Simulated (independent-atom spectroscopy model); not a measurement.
Simulated: specular X-ray reflectivity by Parratt recursion with Névot-Croce roughness and Henke factors; no beam divergence or background; θ is the grazing angle of incidence, not 2θ. Photon energy 6930.3 eV (λ = 1.7890 Å).

Task: A film of BN lies on SiC (density 3.21 g/cm³, roughness 0.63 nm). What thickness, density and surface roughness give this curve?

```tsv
θ (°)	log₁₀ R
0.1	0.00
0.15	0.00
0.2	-0.01
0.25	-0.02
0.3	-0.12
0.35	-1.32
0.4	-2.09
0.45	-2.97
0.5	-5.10
0.55	-3.62
0.6	-3.20
0.65	-3.05
0.7	-2.99
0.75	-3.00
0.8	-3.04
0.85	-3.11
0.9	-3.21
0.95	-3.33
1	-3.48
1.05	-3.65
1.1	-3.85
1.15	-4.10
1.2	-4.39
1.25	-4.78
1.3	-5.29
1.35	-5.84
1.4	-5.61
1.45	-5.25
1.5	-5.03
1.55	-4.91
1.6	-4.85
1.65	-4.84
1.7	-4.86
1.75	-4.91
1.8	-4.98
1.85	-5.09
1.9	-5.21
1.95	-5.37
2	-5.56
2.05	-5.80
2.1	-6.07
2.15	-6.40
2.2	-6.74
2.25	-6.89
2.3	-6.77
2.35	-6.60
2.4	-6.48
2.45	-6.41
2.5	-6.38
2.55	-6.38
2.6	-6.42
2.65	-6.48
2.7	-6.56
2.75	-6.68
2.8	-6.81
2.85	-6.97
2.9	-7.16
2.95	-7.37
3	-7.60
3.05	-7.83
```

Result: The curve was made with thickness 5.77 nm, density 1.83 g/cm³ and roughness 0.54 nm. In a fit the fringe spacing fixes the thickness, the fringe contrast the density (the film is lighter than the substrate, whose critical angle can dominate), and the decay at high angle the roughness. Three successive clear minima on this grid, from 0.5° to 2.25°, give λ/(2Δsin θ) ≈ 5.9 nm without a refraction correction.
